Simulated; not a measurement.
Straining TaSiAs

All numbers below come from DFT r2SCAN, scalar-relativistic, plane waves, PAW. Run with 500 eV cutoff, 10×10×6 k-mesh, Gaussian smearing of 0.10 eV, no spin polarisation.

Reference structure (relaxed):

```
CELL_PARAMETERS angstrom
3.50140 0.00000 0.00000
0.00000 3.50140 0.00000
0.00000 0.00000 7.87288
ATOMIC_POSITIONS crystal
Ta 0.50000 0.00000 0.25446
Ta 0.00000 0.50000 0.74554
Si 0.00000 0.00000 0.00000
Si 0.50000 0.50000 0.00000
As 0.50000 0.00000 0.61281
As 0.00000 0.50000 0.38719
```

Deformation: biaxial strain in the a-b plane, with the length and tilt of c and the atoms relaxed, all within the symmetry that the strain leaves. Energies are extrapolated to zero smearing.

Spin–orbit coupling is left out, which can shift energies with elements as heavy as these.

```
strain (%)  ΔE (meV/atom) a (Å) b (Å) c (Å)
      -6.0          149.8  3.291  3.291  8.201
      -4.0           63.6  3.361  3.361  8.065
      -2.0           14.9  3.431  3.431  7.961
      +0.0            0.0  3.501  3.501  7.873
      +2.0           13.8  3.571  3.571  7.792
      +4.0           52.1  3.641  3.641  7.725
      +6.0          111.5  3.711  3.711  7.663
```

Q: What stiffness (1/V) d²E/dε² at zero strain does a cubic fit over all points give?

A: A cubic fit gives (1/V) d²E/dε² = 723 GPa at zero strain (twice the biaxial modulus).

Q: How does the free axis c answer a small strain?

A: Between the innermost points its strain is -0.54 times the applied one.

Cost: 7 runs of about 27 core-minutes in all, on Arm Neoverse V1 (shared hosts).